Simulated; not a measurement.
BaTiO₃ (Amm2), relaxed with HSE06 (plane waves, PAW): a = 3.940 Å, b = 5.712 Å, c = 5.755 Å, α = β = γ = 90.00°.

```
Property              Result
--------------------  ------
gap (eV)                3.90
B₀ by P(V) fit (GPa)     100
```

Problem. The same phase is relaxed and computed with LDA in the same code. What are the cell and these values now?

Solution. a = 3.924 Å, b = 5.588 Å, c = 5.598 Å, α = 90.00°, β = 90.00°, γ = 90.00°.

* **gap (eV)**: 2.03
* **B₀ by P(V) fit (GPa)**: 149

Not the usual ambient phase: BaTiO3, Amm2 (Ba on 2a, Ti on 2b, O on 4e, O on 2a). Unstable at this level: BaTiO3, Amm2 (Ba on 2a, Ti on 2b, O on 4e, O on 2a) with LDA. All cells were relaxed under the symmetry of their starts (and spin orders); stability against distortions was not tested throughout. Named crystals with no word on spin ran without spin polarisation. Spin–orbit coupling is left out wherever it is not named.

Potentials: the earlier of the program's two PAW sets. The files were generated under PBE; for other functionals the program regenerates the frozen cores, and for LDA and PBEsol the local potential too.

The program is a plane-wave DFT code.
